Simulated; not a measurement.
CeRh3:
```yaml
crystal:
  lattice:
    - [4.05938, 0.00000, 0.00000]
    - [0.00000, 4.05938, 0.00000]
    - [0.00000, 0.00000, 4.05938]
  atoms:
    - { symbol: Ce, position: [0.00000, 0.00000, 0.00000] }
    - { symbol: Rh, position: [0.50000, 0.00000, 0.50000] }
    - { symbol: Rh, position: [0.00000, 0.50000, 0.50000] }
    - { symbol: Rh, position: [0.50000, 0.50000, 0.00000] }
```

Relaxed with PBE. Special points in fractions of this cell's reciprocal vectors: Γ (0.000, 0.000, 0.000); X (0.000, 0.500, 0.000); M (0.500, 0.500, 0.000); R (0.500, 0.500, 0.500).

Q: List the band energies nearest the Fermi level at these points for PBE in a plane-wave PAW code.

A: In eV from the Fermi level; about four levels below and three above (degenerate sets whole), none deeper than 8.9 eV; points with the same levels are listed once.

```json
[
 {"k": "Γ", "below": "-1.94 -1.94 -1.94 -0.38 -0.38", "above": "0.34 0.75 0.75 0.75"},
 {"k": "X", "below": "-1.28 -1.28 -0.99 -0.74 -0.28", "above": "0.79 1.05 1.05"},
 {"k": "M", "below": "-1.31 -1.31 -0.77 -0.59", "above": "0.97 0.97 1.06"},
 {"k": "R", "below": "-1.86 -1.86 -1.86 -1.57 -1.57 -0.10", "above": "0.43 0.43 0.43"}
]
```

Space group Pm-3m (Cu3Au type). The first step of the workflow began from a Materials Project structure, measured or hypothetical; the Crystallography Open Database files this formula in space group No. 221, but the cells were not matched. Whether it is the stable phase at ambient conditions was not checked. The cell was relaxed with PBE under the symmetry of its start; its stability against distortions is not shown here. The run is not spin-polarised. The 4f shell is in the valence. No Hubbard U is applied. Scalar-relativistic: spin–orbit coupling is off unless named, which matters more the heavier the elements.

Potentials: the later of the program's two PAW sets.
